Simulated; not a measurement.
Starting cell, YAl3 (space group R-3m):

```yaml
crystal:
  lattice:
    - [3.03184, 1.75043, 6.96692]
    - [-3.03184, 1.75043, 6.96692]
    - [0.00000, -3.50087, 6.96692]
  atoms:
    - { symbol: Y, position: [0.78136, 0.78136, 0.78136] }
    - { symbol: Y, position: [0.21864, 0.21864, 0.21864] }
    - { symbol: Y, position: [0.00000, 0.00000, 0.00000] }
    - { symbol: Al, position: [0.70509, 0.70509, 0.25876] }
    - { symbol: Al, position: [0.29491, 0.29491, 0.74124] }
    - { symbol: Al, position: [0.25876, 0.70509, 0.70509] }
    - { symbol: Al, position: [0.74124, 0.29491, 0.29491] }
    - { symbol: Al, position: [0.70509, 0.25876, 0.70509] }
    - { symbol: Al, position: [0.29491, 0.74124, 0.29491] }
    - { symbol: Al, position: [0.50000, 0.50000, 0.00000] }
    - { symbol: Al, position: [0.00000, 0.50000, 0.50000] }
    - { symbol: Al, position: [0.50000, 0.00000, 0.50000] }
```

A phonon eigenvector at Γ is frozen into this cell: atom i moves by Q times the vector below, so Q is the largest atomic displacement, in Å. The cell is held.

```
atom       x       y       z
----  ------  ------  ------
Y1     0.000   0.000  -0.396
Y2     0.000   0.000  -0.396
Y3     0.000   0.000  -0.680
Al4    0.000   0.395   0.919
Al5    0.000   0.395   0.919
Al6   -0.342  -0.197   0.919
Al7   -0.342  -0.197   0.919
Al8    0.342  -0.197   0.919
Al9    0.342  -0.197   0.919
Al10   0.000   0.594  -0.220
Al11  -0.514  -0.297  -0.220
Al12   0.514  -0.297  -0.220
```

These are LDA (plane waves to 420 eV, PAW, scalar-relativistic) values and carry that method's errors. k mesh 8×8×8 (Γ-centred), Fermi-Dirac smearing 0.05 eV. The energy includes the smearing's −TS. With partly filled bands, energies and forces of such displacements shift with the k mesh and the smearing. This structure of YAl3 comes from the Materials Project and wasn't matched to a measured cell, so whether it has been observed is unchecked. YAl3 is run without spin polarisation. YAl3 was relaxed with its symmetry unable to fall. ΔE is measured from the undisplaced structure.

**Question.** Give the computed ΔE (eV/cell) at Q (Å) = -0.180, -0.150, -0.120, -0.090, -0.030, 0.060, 0.150, 0.180.

**Answer.** 
```json
[
 {"Q (Å)": "-0.180", "ΔE (eV/cell)": "1.024"},
 {"Q (Å)": "-0.150", "ΔE (eV/cell)": "0.704"},
 {"Q (Å)": "-0.120", "ΔE (eV/cell)": "0.447"},
 {"Q (Å)": "-0.090", "ΔE (eV/cell)": "0.250"},
 {"Q (Å)": "-0.030", "ΔE (eV/cell)": "0.028"},
 {"Q (Å)": "0.060", "ΔE (eV/cell)": "0.111"},
 {"Q (Å)": "0.150", "ΔE (eV/cell)": "0.704"},
 {"Q (Å)": "0.180", "ΔE (eV/cell)": "1.024"}
]
```

(For displaced atoms, the force is minus the slope of the energy, and its curvature is a force constant, which sets phonon frequencies.)
